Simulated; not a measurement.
Data:

CdGa$_{2}$Te$_{4}$:
```
CELL_PARAMETERS angstrom
     -3.11051     3.11051     5.93648
      3.11051    -3.11051     5.93648
      3.11051     3.11051    -5.93648
ATOMIC_POSITIONS crystal
  Cd 0.00000 0.00000 0.00000
  Ga 0.25000 0.75000 0.50000
  Ga 0.50000 0.50000 0.00000
  Te 0.11798 0.58934 0.98195
  Te 0.41066 0.39261 0.52865
  Te 0.60739 0.13604 0.01805
  Te 0.86396 0.88202 0.47135
```

This is the r²SCAN-relaxed structure.

Question: All from plane-wave PAW r²SCAN, unless another level is named. Give the formation energy from the elements (no fitted shifts).

Answer: -0.47 eV/atom.

Question: What about the band gap?

Answer: 1.60 eV (direct).

Question: And the valence-band maximum?

Answer: at Γ.

Space group I-4. The workflow started from a Materials Project entry (that database holds measured and hypothetical structures alike); the Crystallography Open Database files this formula in space group No. 82, but the cells were not matched. Its standing as an ambient phase is unchecked. The r²SCAN relaxation kept the symmetry of its start; its stability against distortions is not shown here. The references are the lowest solids computed at this level, not always the standard phases. Spin–orbit coupling is left out wherever it is not named.

Potentials: the later of the program's two PAW sets.
